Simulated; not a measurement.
BeSe:
Space group P6₃mc (No. 186); a = b = 3.615 Å, c = 5.964 Å, α = β = 90.00°, γ = 120.00°

```
atom  site  symmetry       x       y       z
----  ----  --------  ------  ------  ------
Be      2b       3m.  0.6667  0.3333  0.4994
Se      2b       3m.  0.6667  0.3333  0.1256
```

Relaxed at zero pressure with plane-wave PAW PBEsol.

Task: The volume is raised by 9 % and shape and atoms relax at that volume. What pressure results, and how do the axes share the change?

Result: -5.8 GPa; a 3.0 %, b 3.0 %, c 2.8 %; the energy rises by 29 meV/atom.

Task: The gap sampled on the k-mesh is 3.09 eV before. And after?

Result: 3.23 eV.

Task: Give the new structure.

Result: 
Space group P6₃mc (No. 186); a = 3.722 Å, b = 3.722 Å, c = 6.131 Å, α = 90.00°, β = 90.00°, γ = 120.00°

| atom | site | symmetry | x | y | z |
|---|---|---|---|---|---|
| Be | 2b | 3m. | 0.6667 | 0.3333 | 0.4997 |
| Se | 2b | 3m. | 0.6667 | 0.3333 | 0.1253 |

The phase is kept; no other phase was compared at this pressure.

Space group P6_3mc (wurtzite). The start of the workflow was typed in or built on a structure type; neither database checked (COD, Materials Project) lists it. COD files the formula under space group No. 216. Its standing as an ambient phase is unchecked. The PBEsol relaxation kept the symmetry of its start; its stability against distortions is not shown here. Scalar-relativistic: spin–orbit coupling is off unless named, which matters more the heavier the elements.

Potentials: the earlier of the program's two PAW sets. The files were generated under PBE; for other functionals the program regenerates the frozen cores, and for LDA and PBEsol the local potential too.
